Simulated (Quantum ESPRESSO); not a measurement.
# LuBrO: field gradients at the nuclei

```
CELL_PARAMETERS angstrom
      3.72589     0.00000     0.00000
      0.00000     3.72589     0.00000
      0.00000     0.00000     8.74631
ATOMIC_POSITIONS crystal
  Lu 0.00000 0.50000 0.37604
  Lu 0.50000 0.00000 0.62396
  Br 0.50000 0.00000 0.18643
  Br 0.00000 0.50000 0.81357
  O  0.00000 0.00000 0.50000
  O  0.50000 0.50000 0.50000
```
The geometry is a computed Materials Project entry, not a measured one. It is LuBrO in P4/nmm; whether this form has been observed was not checked. Stability against distortions was not tested. Forces on the atoms reach 2.02 eV/Å at this level. The layers lie 3.3 Å apart; this gap hangs on dispersion, and neither it nor the stacking was checked against the measured crystal. The run has no spin polarisation.

Computed: field gradients by a PBE PAW density (pw.x of a modified build of Quantum ESPRESSO, JTH datasets) with the all-electron reconstruction of Petrilli and co-workers, 22.5 Ha, k-mesh 6×6×3 through Γ.

```json
[
 {"site": "Lu (atoms 1, 2)", "site symmetry": "4mm", "Vzz (a.u.)": "2.204", "η_Q": "0.00", "∣C_Q∣ (MHz)": "1810 (¹⁷⁵Lu)"},
 {"site": "Br (atoms 3, 4)", "site symmetry": "4mm", "Vzz (a.u.)": "-0.824", "η_Q": "0.00", "∣C_Q∣ (MHz)": "60.6 (⁷⁹Br)"},
 {"site": "O (atoms 5, 6)", "site symmetry": "-4m2", "Vzz (a.u.)": "0.096", "η_Q": "0.00", "∣C_Q∣ (MHz)": "0.58 (¹⁷O)"}
]
```

Quadrupole moments taken as inputs (sizes, barn, from the tables of PySCF and pymatgen): ¹⁷⁵Lu 3.49, ⁷⁹Br 0.313, ¹⁷O 0.0256.

Principal values are ordered |Vxx| ≤ |Vyy| ≤ |Vzz|, η = (Vxx − Vyy)/Vzz, and C_Q = eQVzz/h is given by its size. Cores are frozen. Against all-electron runs on small test molecules, this scheme's |Vzz| missed by −5 % on Br, −2 to +6 % on O. Lu had no test against all-electron runs. Spin–orbit coupling is left out, a limit on Lu.
